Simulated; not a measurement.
Cu$_{3}$Se$_{2}$:
```
CELL_PARAMETERS angstrom
      6.13580     0.00000     0.00000
      0.00000     6.13580     0.00000
      0.00000     0.00000     4.30162
ATOMIC_POSITIONS crystal
  Cu 0.00000 0.00000 0.00000
  Cu 0.50000 0.50000 0.00000
  Cu 0.35418 0.85418 0.23341
  Cu 0.85418 0.64582 0.76659
  Cu 0.64582 0.14582 0.23341
  Cu 0.14582 0.35418 0.76659
  Se 0.23397 0.73397 0.72771
  Se 0.73397 0.76603 0.27229
  Se 0.76603 0.26603 0.72771
  Se 0.26603 0.23397 0.27229
```

This is the LDA-relaxed structure.

### Question
All from LDA (plane waves, PAW), unless another level is named. Estimate the electronic character.

### Answer
metallic (no gap).

### Question
Next, the density of states at the Fermi level?

### Answer
1.1 states/eV per atom (mean over ±0.08 eV).

### Question
Predict the formation energy from the elements (no fitted shifts).

### Answer
-0.12 eV/atom.

Space group P-42_1m. The workflow started from an entry of the Crystallography Open Database (COD). Whether it is the stable phase at ambient conditions was not checked. The LDA relaxation kept the symmetry of its start; whether a distortion lowers the energy is not shown. No spin polarisation was allowed. The references are the lowest solids computed at this level, not always the standard phases. Spin–orbit coupling is left out wherever it is not named.

Potentials: the later of the program's two PAW sets.
